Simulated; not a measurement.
Input:

Input:
```yaml
crystal:
  lattice:
    - [1.7631038632, 1.01792849, 6.1296311607]
    - [-1.7631038632, 1.01792849, 6.1296311607]
    - [0.0, -2.03585698, 6.1296311607]
  atoms:
    - { symbol: Ga, position: [0.9822092173, 0.9822092173, 0.9822092173] }
    - { symbol: N, position: [0.8752324458, 0.8752324458, 0.8752324458] }
    - { symbol: Ge, position: [0.5118260107, 0.5118260107, 0.5118260107] }
    - { symbol: Si, position: [0.3806993263, 0.3806993263, 0.3806993263] }
kpoints:
  mp_grid: { grid: [14, 14, 14] }
basis: { xc_grid: 2 }
hamiltonian:
  xc: pbesol
  pseudopotentials: { paw: { folder: ./paw }, kind: paw }
scf:
  occupations: { method: gaussian, width: 0.05 }
relax:
  f_tol: 0.002
  max_steps: 60
  cell: { stress_tol: 0.015 }
output: { eigenvalues: true }
```

Output (shortened):

```
basis.fft_grid_basis auto: the FFT boxes are laid along the combinations [[1, 0, -1], [0, 1, -1], [0, 0, 1]] of the cell's own vectors, 3.526, 3.526 and 6.459 …
Pseudopotential: Ga, paw, valence charge 13
Pseudopotential: N, paw, valence charge 5
Pseudopotential: Ge, paw, valence charge 14
Pseudopotential: Si, paw, valence charge 4
Functional definition: PBEsol
Crystal: 4 atoms, lattice volume = 66.006 Å³
Basis set: ecut = 420 eV, 1275 PW (Γ), FFT grids on a1−a3, a2−a3, a3, exchange–correlation on 48×48×90 points (8 copies of the dense FFT grid, shifted against one another)
Bands: 22, of which v1, the nominal top of the filled ones, is band 18 counted from 1 (17 counted from 0)
Symmetry: 6 space group operations
Space group: R3m (ITA 160), of the structure as read, at distance tolerance 4.0e-5 Å
k-points: 288 of 2744 (time reversal used)
SCF 1 converged in 10 iterations: F = -8995.172068 eV  dr2 = 1.79e-8
relax step   1: F+E_penalty+E_count = -8995.17206778 eV  Δ(F+E_penalty+E_count) = +0.000e0 eV  max|allowed force component| = 1.291e-1 eV/Å  Δτ_max = 0.0000 Å  P = +0.051 GPa  Ω = 66.006 Å³  (10 SCF iters, dr2 threshold 1.00e-7 eV, accepted)
Crystal: 4 atoms, lattice volume = 66.123 Å³
Basis set: ecut = 420 eV, 1287 PW (Γ), FFT grids on a1−a3, a2−a3, a3, exchange–correlation on 48×48×90 points (8 copies of the dense FFT grid, shifted against one another)
SCF 2 converged in 6 iterations: F = -8995.174193 eV  dr2 = 1.24e-7
relax step   2: F+E_penalty+E_count = -8995.17419306 eV  Δ(F+E_penalty+E_count) = -2.125e-3 eV  max|allowed force component| = 8.659e-2 eV/Å  Δτ_max = 0.0072 Å  P = +0.029 GPa  Ω = 66.123 Å³  energy of the carried Pulay correction = -7.995e-5 eV  (6 SCF …
Crystal: 4 atoms, lattice volume = 66.402 Å³
Basis set: ecut = 420 eV, 1293 PW (Γ), FFT grids on a1−a3, a2−a3, a3, exchange–correlation on 48×48×90 points (8 copies of the dense FFT grid, shifted against one another)
SCF 3 converged in 6 iterations: F = -8995.175643 eV  dr2 = 3.51e-7
relax step   3: F+E_penalty+E_count = -8995.17564299 eV  Δ(F+E_penalty+E_count) = -1.450e-3 eV  max|allowed force component| = 1.423e-2 eV/Å  Δτ_max = 0.0150 Å  P = -0.086 GPa  Ω = 66.402 Å³  energy of the carried Pulay correction = -2.686e-4 eV  (6 SCF …
Crystal: 4 atoms, lattice volume = 66.296 Å³
SCF 4 converged in 6 iterations: F = -8995.175783 eV  dr2 = 9.29e-9
relax step   4: F+E_penalty+E_count = -8995.17578301 eV  Δ(F+E_penalty+E_count) = -1.400e-4 eV  max|allowed force component| = 4.499e-3 eV/Å  Δτ_max = 0.0022 Å  P = +0.021 GPa  Ω = 66.296 Å³  energy of the carried Pulay correction = -1.969e-4 eV  (6 SCF …
Crystal: 4 atoms, lattice volume = 66.314 Å³
SCF 5 converged in 6 iterations: F = -8995.175773 eV  dr2 = 4.06e-10
relax step   5: F+E_penalty+E_count = -8995.17577276 eV  Δ(F+E_penalty+E_count) = +1.024e-5 eV  max|allowed force component| = 6.493e-4 eV/Å  Δτ_max = 0.0003 Å  P = -0.004 GPa  Ω = 66.314 Å³  energy of the carried Pulay correction = -2.092e-4 eV  (6 SCF …
Crystal: 4 atoms, lattice volume = 66.314 Å³
SCF 6 converged in 7 iterations: F = -8995.175998 eV  dr2 = 2.50e-12
relax step   6: F+E_penalty+E_count = -8995.17599804 eV  Δ(F+E_penalty+E_count) = -2.253e-4 eV  max|allowed force component| = 6.025e-4 eV/Å  Δτ_max = 0.0000 Å  P = +0.000 GPa  Ω = 66.314 Å³  stress off target by 1.15e-2 GPa  SCF on the basis re-selected at …
SCF converged after 7 iterations
Free energy (F): -8995.175998 eV
Harris-Foulkes:  -8995.175998 eV  (|F-HF|=1.82e-12)
Internal energy: -8995.174138 eV  (E = F + TS)
E sigma→0 (E₀):  -8995.175068 eV
Entropy (-TS):   -0.001860 eV (-0.465 meV/atom)
Fermi energy:    8.768505 eV
--- Per-component energies (eV) ---
  E_band       = -191.785199
  E_kinetic    = 368.702783
  E_local      = -4110.594379  (includes V_loc(G=0)·N_el)
  E_nonlocal   = 185.944596
  E_hartree    = 2162.008799
  E_xc         = -247.952379
  E_vxc        = -242.836456  (∫ρ·V_xc dr)
  E_paw        = -4543.031130  (= ΣΔE_a)
  E_vpaw       = -717.020064  (= ΣTr[D̂ρ^β])
  E_aug_tail   = 0.000663  (compensation charges beyond the density's cutoff)
  E_ewald      = -2812.093666
  E_core_change = 1.840576  (= ΣΔE_core)
  E_smearing   = -0.001860  (= −TS)
  E_closure    = 0.000000  (closes the sum)
  Σ components = -8995.175998   (vs F -8995.175998, Δ=0.00e0)
--- Forces (eV/Å), atoms counted from 1 ---
  atom   1  Ga     0.00000000     0.00000000    -0.00011986
  atom   2  N      0.00000000     0.00000000     0.00033473
  atom   3  Ge     0.00000000     0.00000000     0.00038861
  atom   4  Si     0.00000000     0.00000000    -0.00060219
  max |Σ_I F_I| component: 1.28e-6 eV/Å
--- Stress (GPa, compression-positive) ---
        0.005884       0.000000       0.000000
        0.000000       0.005884       0.000000
        0.000000       0.000000      -0.011499
  P = ⅓ Tr σ = 0.0001 GPa (0.001 kbar)
--- Band table (eV; the first three rows and the last of 288) ---
  k-point 0: bands = ["-16.7468", "-16.7468", "-16.7174", "-16.6874", "-16.6874", "-8.0025", "-6.1702", "-6.1702", "-6.0629", "-6.0629", "-5.9769", "-1.9158", "0.1483", "4.9997", "4.9997", "5.5381", "7.2464", "10.7664", "10.7664", "12.1319", "12.5063", "12.5063"]
  k-point 1: bands = ["-16.7478", "-16.7456", "-16.7161", "-16.6880", "-16.6875", "-7.9627", "-6.1731", "-6.1672", "-6.0655", "-6.0629", "-5.9657", "-1.8551", "0.1884", "4.3011", "4.9347", "6.1660", "7.2591", "10.1139", "10.5350", "12.1258", "12.3069", "12.6332"]
  k-point 2: bands = ["-16.7505", "-16.7423", "-16.7127", "-16.6895", "-16.6879", "-7.8484", "-6.1814", "-6.1590", "-6.0725", "-6.0625", "-5.9316", "-1.6786", "0.2870", "3.4583", "4.7617", "6.5756", "7.5017", "8.8385", "10.0324", "11.6748", "12.3148", "12.9558"]
  k-point 287: bands = ["-16.7468", "-16.7468", "-16.7173", "-16.6874", "-16.6874", "-7.9594", "-6.1704", "-6.1704", "-6.0629", "-6.0629", "-5.9778", "-2.6449", "2.1309", "3.8352", "5.0083", "5.0083", "7.3824", "10.4328", "10.4328", "11.2138", "13.1035", "13.1035"]
--- Relaxed structure (5 steps of the walk, 5 accepted, 1 SCFs on fresh bases) ---
  F+E_penalty+E_count = -8995.17599804 eV   max|allowed force component| = 6.025e-4 eV/Å   (the final SCF, on the basis selected at the relaxed cell)
  cell:  # Å, volume = 66.3137 Å³
    - [1.7743963344212001, 1.0244482013271645, 6.080109759333279]
    - [-1.7743963344212001, 1.0244482013271645, 6.080109759333279]
    - [-9.651111485202601e-19, -2.0488964026543304, 6.080109759333279]
  atoms:
    - { symbol: Ga, position: [0.9832576605710746, 0.9832576605710746, 0.9832576605710746] }
    - { symbol: N, position: [0.8753713557925292, 0.8753713557925292, 0.8753713557925293] }
    - { symbol: Ge, position: [0.5117075543942048, 0.5117075543942048, 0.5117075543942048] }
    - { symbol: Si, position: [0.3796304293421915, 0.3796304293421915, 0.3796304293421915] }
```

Cost: roughly 5 core-minutes on shared cores.

The start of the workflow was typed in or built on a structure type; neither database checked (COD, Materials Project) lists it. Its standing as an ambient phase is unchecked. The cell was relaxed with PBEsol under the symmetry of its start; whether a distortion lowers the energy is not shown. Its formation energy is positive at this level, so the cell may be metastable or incomplete. Spin–orbit coupling is left out wherever it is not named.

Potentials: the earlier of the program's two PAW sets. The files were generated under PBE; for other functionals the program regenerates the frozen cores, and for LDA and PBEsol the local potential too.

The program is a plane-wave DFT code.
